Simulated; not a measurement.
LiNbO₂:
```cif
data_Li2Nb2O4
_chemical_formula_sum 'Li2 Nb2 O4'
_space_group_name_H-M_alt 'P 1'
_space_group_IT_number 1
_cell_length_a 2.89208
_cell_length_b 2.89208
_cell_length_c 10.39264
_cell_angle_alpha 90.000
_cell_angle_beta 90.000
_cell_angle_gamma 120.000
loop_
_space_group_symop_operation_xyz
  'x, y, z'
loop_
_atom_site_label
_atom_site_type_symbol
_atom_site_fract_x
_atom_site_fract_y
_atom_site_fract_z
_atom_site_occupancy
Li1 Li 0.00000 0.00000 0.00000 1
Li2 Li 0.00000 0.00000 0.50000 1
Nb1 Nb 0.33333 0.66667 0.75000 1
Nb2 Nb 0.66667 0.33333 0.25000 1
O1 O 0.33333 0.66667 0.12338 1
O2 O 0.66667 0.33333 0.87662 1
O3 O 0.66667 0.33333 0.62338 1
O4 O 0.33333 0.66667 0.37662 1
```

Relaxed with PBEsol.

### Question
Decompose the optical modes at the zone centre into irreducible representations, and say which are infrared and Raman allowed.

### Answer
Point group 6/mmm: Γ_opt = A1g + 2A2u + 2B1g + 2B2u + E1g + 2E1u + 2E2g + 2E2u. Infrared: A2u, E1u. Raman: A1g, E1g, E2g.

### Question
Assign frequencies (DFPT, plane-wave PAW PBEsol; without the LO–TO term).

### Answer
E2g 70, B1g 142, E2u 218, E1u 227, A2u 407, E2u 416, E1g 420, E1u 451, E2g 454, B2u 493, A2u 627, A1g 631, B2u 676, B1g 704 cm⁻¹.

Subscripts of B labels follow the axes of the standard setting.

Space group P6_3/mmc. The first step of the workflow began from a Materials Project structure, measured or hypothetical; the Crystallography Open Database files this formula in space group No. 194, but the cells were not matched. Whether it is the stable phase at ambient conditions was not checked. Symmetry was held in the PBEsol relaxation; phonons on a q-mesh show no instability. No spin polarisation was allowed.

Potentials: the later of the program's two PAW sets.
